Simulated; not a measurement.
Formation energy of antiNiAs-structured AcSe

Computed with an electronic-structure code (plane waves, PAW, 600 eV cutoff): PBE, scalar-relativistic, no spin polarisation, 10×10×6 k-mesh, Gaussian smearing of 0.05 eV; PAW files: the program's generated set soft_2.

The structure was built from a prototype; whether the compound forms in it isn't claimed.

The structure is hexagonal, space group P6_3/mmc (No. 194). The conventional cell has a = 4.406 Å, b = 4.406 Å, c = 7.599 Å, α = 90.00°, β = 90.00°, γ = 120.00°. Around Ac (site symmetry -6m2) lie 6 Se at 3.18 Å. Se (site symmetry -3m) has 6 Ac at 3.18 Å as nearest neighbours. (Neighbours are counted to 15 % beyond the shortest distance.)

The elements were computed in their standard states with the same datasets, cutoff and functional (metals past bismuth relaxed, though not below 94.5 % of their measured volumes, the rest of the way estimated from pressure and bulk modulus). Absolute energies hang on the potentials; compare differences alone.

Energy of the relaxed cell (4 atoms, smearing extrapolated to zero): -43014.643 eV. Elements, in eV/atom: Ac -16034.583, Se -5469.080.

**Question.** What is the formation energy?

**Answer.** [-43014.643 − (2 × -16034.583 + 2 × -5469.080)] / 4 = -1.83 eV/atom, or -177 kJ per mole of atoms.

The value is for 0 K, without zero-point energy. Uncorrected semilocal values for oxides, chalcogenides and halides often miss by tenths of an eV an atom. A negative value shows stability against the elements alone, not against other compounds or structures.

A formal count (Ac³⁺, Se²⁻) leaves 1 electron a formula unit beyond the anions' closed shells. It goes into the bands above the anion p states, which fits the metal found.

Scalar-relativistic only: spin–orbit splittings of the heavy atoms' levels are missing.

Wall times with 4 atoms in the input, where recorded: PBE fixed-volume relaxation (7 runs), 84 s to 2 min each; PBE single point, 2.9 min. They ran on 2 threads (processor not recorded). This isn't a like-for-like benchmark. The program was a development build.
